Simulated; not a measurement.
HgSe:
Space group F-43m (No. 216); a = b = c = 6.1832 Å, α = β = γ = 90.00°

```json
[
 {"atom": "Se", "site": "4c", "symmetry": "-43m", "x": "0.2500", "y": "0.2500", "z": "0.2500"},
 {"atom": "Hg", "site": "4a", "symmetry": "-43m", "x": "0.0000", "y": "0.0000", "z": "0.0000"}
]
```
(The calculation used a cell of 2 atoms; values per cell refer to that cell.)

Relaxed with r²SCAN.

Question: Tabulate the valence density and the electron localisation function along the shortest Se–Hg contact (2.68 Å), r²SCAN (plane waves, PAW).

Answer: 

| distance from Se (Å) | density (e/Å³) | ELF |
|---|---|---|
| 0.27 | 23.64 | 0.23 |
| 0.40 | 11.29 | 0.43 |
| 0.54 | 4.70 | 0.64 |
| 0.67 | 2.02 | 0.77 |
| 0.80 | 1.05 | 0.81 |
| 0.94 | 0.72 | 0.80 |
| 1.07 | 0.55 | 0.72 |
| 1.20 | 0.44 | 0.56 |
| 1.34 | 0.40 | 0.34 |
| 1.47 | 0.43 | 0.22 |
| 1.61 | 0.60 | 0.23 |
| 1.74 | 1.08 | 0.32 |
| 1.87 | 2.33 | 0.42 |
| 2.01 | 4.50 | 0.50 |
| 2.14 | 7.37 | 0.54 |
| 2.28 | 10.63 | 0.58 |
| 2.41 | 13.83 | 0.65 |

The density is the valence pseudo-density with augmentation charge, so density and ELF within about 1 Å of a nucleus are not all-electron values.

The cell was relaxed with r²SCAN under the symmetry of its start; of distortions, only those at the zone centre were tested. Scalar-relativistic: spin–orbit coupling is off unless named, which matters more the heavier the elements.

Potentials: the later of the program's two PAW sets.
